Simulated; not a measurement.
Problem. Name crystals whose computed values (r²SCAN in a plane-wave PAW code) fall in these windows: HSE06 gap (eV) 1.6 to 1.9; B₀ by P(V) fit (GPa) 31 to 38; electron conductivity mass (mₑ) 0.90 to 1.1.

Solution. 

| crystal | HSE06 gap (eV) | B₀ by P(V) fit (GPa) | electron conductivity mass (mₑ) |
|---|---|---|---|
| TaCu3Te4, P-43m (Ta on 1a, Cu on 3d, Te on 4e) | 1.79 | 34.1 | 0.98 |
Others may fit too.

Standing as an ambient phase not checked: TaCu3Te4, P-43m (Ta on 1a, Cu on 3d, Te on 4e). The cell was relaxed under the symmetry of its start. Rows with no word on spin ran without spin polarisation. Spin–orbit coupling is left out wherever it is not named.

Potentials: the later of the program's two PAW sets.
